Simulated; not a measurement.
Relaxed-ion elastic tensor of GeSe in space group Pnma (No. 62; Ge on 4c, Se on 4c) in GPa (Voigt order), PBEsol (plane waves, PAW); density 5.80 g/cm³, 21.71 Å³ per atom.

```
42.8  42.9  18.4   0.0   0.0   0.0
42.9  93.0  21.2   0.0   0.0   0.0
18.4  21.2  65.7   0.0   0.0   0.0
 0.0   0.0   0.0  25.6   0.0   0.0
 0.0   0.0   0.0   0.0  25.0   0.0
 0.0   0.0   0.0   0.0   0.0  47.2
```

**Question.** Is the crystal mechanically stable?

**Answer.** Yes: the smallest eigenvalue of C is 17.5 GPa.

**Question.** Work out the Voigt, Reuss and Hill averages.

**Answer.** K_V = 40.7, K_R = 34.5, K_H = 37.6; G_V = 27.5, G_R = 20.2, G_H = 23.8 GPa.

**Question.** Give Young's modulus, Poisson's ratio, Pugh's ratio and the universal anisotropy index.

**Answer.** E = 9KG/(3K + G) = 59.0 GPa; ν = 0.24; K/G = 1.58 (brittle by the Pugh limit of 1.75); A_U = 5G_V/G_R + K_V/K_R − 6 = 1.99.

**Question.** Estimate the sound speeds and the Debye temperature.

**Answer.** v_l = √((K + 4G/3)/ρ) = 3460 m/s, v_t = √(G/ρ) = 2030 m/s, mean 2250 m/s; Θ = (h/k)(3n/4πV)^(1/3) v_m = 240 K.

**Question.** Solve the Christoffel equation for the three sound speeds along x, y, z.

**Answer.** Eigenvalues of C_ijkl n_j n_l equal ρv². In km/s, slowest first: x 2.08, 2.72, 2.85; y 2.10, 2.85, 4.01; z 2.08, 2.10, 3.37.

**Question.** How much does each axis shrink under pressure?

**Answer.** Linear compressibilities β_i = Σ_j S_ij (j = 1 to 3): x 20, y -0.62, z 9.9 per TPa.

Symmetry was held in the PBEsol relaxation. The volume moved by 33 % from the start of the relaxation.

Potentials: the later of the program's two PAW sets.
